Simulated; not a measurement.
NbIr₃ (Cu3Au type, Pm-3m) at seven volumes, plane-wave PAW PBE, scaled uniformly. One row is withheld.

```csv
V (Å³/atom),P (GPa)
13.718,37.11
14.170,22.54
14.622,10.30
15.074,0.00
15.526,-8.65
15.979,-15.90
16.431,?
```

Task: Fit the shown pressures and predict the withheld one.

Result: P = (3/2)B₀(x^(7/2) − x^(5/2))[1 + (3/4)(B′ − 4)(x − 1)] with x = (V₀/V)^(2/3). Least squares on the six rows gives V₀ = 15.074 Å³/atom, B₀ = 314 GPa, B′ = 4.79. At V = 16.431, x = 0.9442 and P = -22.03 GPa. The run itself gave -21.96 GPa.

The workflow started from an entry of the Crystallography Open Database (COD). Whether it is the stable phase at ambient conditions was not checked. Symmetry was held in the PBE relaxation; whether a distortion lowers the energy is not shown. No spin polarisation was allowed. Spin–orbit coupling is left out wherever it is not named.

Potentials: the later of the program's two PAW sets.
